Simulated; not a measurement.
HfO$_{2}$ (fluorite, Fm-3m) at seven volumes, HSE06 (plane waves, PAW), scaled uniformly. One row is withheld.

```json
[
 {"V (Å³/atom)": "9.802", "P (GPa)": "?"},
 {"V (Å³/atom)": "10.125", "P (GPa)": "19.05"},
 {"V (Å³/atom)": "10.448", "P (GPa)": "8.78"},
 {"V (Å³/atom)": "10.771", "P (GPa)": "0.00"},
 {"V (Å³/atom)": "11.094", "P (GPa)": "-7.53"},
 {"V (Å³/atom)": "11.418", "P (GPa)": "-13.98"},
 {"V (Å³/atom)": "11.741", "P (GPa)": "-19.52"}
]
```

**Question.** Fit the shown pressures and predict the withheld one.

**Answer.** P = (3/2)B₀(x^(7/2) − x^(5/2))[1 + (3/4)(B′ − 4)(x − 1)] with x = (V₀/V)^(2/3). Least squares on the six rows gives V₀ = 10.771 Å³/atom, B₀ = 271 GPa, B′ = 4.17. At V = 9.802, x = 1.0649 and P = 31.11 GPa. The run itself gave 31.06 GPa.

This is a known high-temperature phase of the composition, computed here at zero temperature. Symmetry was held in the HSE06 relaxation; its stability against distortions is not shown here. No spin polarisation was allowed. Spin–orbit coupling is left out wherever it is not named.

Potentials: the later of the program's two PAW sets.
